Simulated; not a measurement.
Given:

EuS:
```xyz
2
Lattice="0.0000 2.8624 2.8624 2.8624 0.0000 2.8624 2.8624 2.8624 0.0000" Properties=species:S:1:pos:R:3 pbc="T T T"
Eu     0.0000     0.0000     0.0000
S      2.8624     2.8624     2.8624
```
The run is spin-polarised.

This is the PBEsol-relaxed structure.

**Question.** All from PBEsol in a plane-wave PAW code, unless another level is named. Give the Bader charges.

**Answer.** Eu +1.40, S -1.40 e.

Space group Fm-3m (rock salt). Symmetry was held in the PBEsol relaxation. Spin order of the final state: ferromagnetic, chosen from 3 collinear starts compared on coarse meshes (ties went to the first, and starts can fall back to one state), not a proven ground state. The 4f shell is in the valence, and the state reached may lie above the lowest one. No Hubbard U is applied, and EuS comes out metallic here, whereas the real compound is a semiconductor; the charges belong to this metallic state. Scalar-relativistic: spin–orbit coupling is off unless named, which matters more the heavier the elements.

Potentials: the later of the program's two PAW sets.
